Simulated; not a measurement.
An input:

Input:
```yaml
crystal:
  lattice:
    - [3.4912804059, 0.0, 0.0]
    - [-1.745640203, 3.0235375233, 0.0]
    - [0.0, 0.0, 11.3277252351]
  atoms:
    - { symbol: Tl, position: [0.0, 0.0, 0.0] }
    - { symbol: Tl, position: [0.0, 0.0, 0.5] }
    - { symbol: Tl, position: [0.3333333333, 0.6666666667, 0.25] }
    - { symbol: Tl, position: [0.6666666667, 0.3333333333, 0.75] }
kpoints:
  mp_grid: { grid: [13, 13, 4] }
hamiltonian:
  xc: r2scan
  pseudopotentials: { kind: paw }
scf:
  occupations: { method: gaussian, width: 0.1 }
relax:
  f_tol: 0.01
  max_steps: 60
  cell: { stress_tol: 0.008 }
output: { eigenvalues: true }
```

**Question.** How many symmetry operations and irreducible k-points will the run report?

**Answer.** 24 operations, 63 of 676 k-points.

**Question.** With a cutoff of 500 eV, how many plane waves at Γ?

**Answer.** 3041.

It took very roughly 110 core-seconds on shared server cores.

Space group P6_3/mmc (dhcp (α-La type)). The workflow started from a Materials Project entry (that database holds measured and hypothetical structures alike). Its sites differ from those of the usual phase in this space group: another stacking or structure type. The r²SCAN relaxation kept the symmetry of its start; its stability against distortions is not shown here. Spin–orbit coupling is left out wherever it is not named.

Potentials: the later of the program's two PAW sets.

The program is a plane-wave DFT code.
